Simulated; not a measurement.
## Vibrational response of K2SnO2

Computed with DFT PBE, scalar-relativistic, plane waves, PAW. Plane waves to 420 eV; Γ-centred k mesh 10×10×10; fixed occupations. No spin polarisation. Phonons by linear response, acoustic sum rule imposed.

Relaxed structure:
```
K Sn O
1.0
    -1.60635    5.43484    2.99383
     1.60635   -5.43484    2.99383
     1.60635    5.43484   -2.99383
K Sn O
2 1 2
Direct
  0.36473 0.04379 0.32094
  0.72285 0.04379 0.67906
  0.09950 0.09950 0.00000
  0.84977 0.47646 0.37331
  0.10314 0.47646 0.62669
```

It was reached by relaxing an invented guess, and it needn't be the stable form of this composition. Spin–orbit coupling is left out, which matters for heavy elements.

**Question.** Is this structure stable against zone-centre distortions?

**Answer.** Yes, at Γ: no optical mode is imaginary. Strains and other wave vectors aren't tested by this run.

**Question.** List the optical modes at Γ without the LO field (i marks imaginary ones).

**Answer.**
```csv
frequency (cm⁻¹),degeneracy,IR intensity of the level ((D/Å)²/amu)
69,1,0.00
81,1,0.42
133,1,1.88
146,1,0.78
150,1,0.08
162,1,0.52
184,1,2.35
194,1,31.59
203,1,0.00
306,1,4.16
352,1,13.25
447,1,3.63
```

The PBE phonon run behind this took 21 min (wall time) on 3 threads of Arm Neoverse V2, with a peak memory of 5.7 GiB. Launch command: `dft run input.yaml --threads 3 --pin off --max-ram 7680MiB --backend cpu --events-out ev --progress --plain --runs-dir out`. The host was shared with other jobs. The program was a development build.
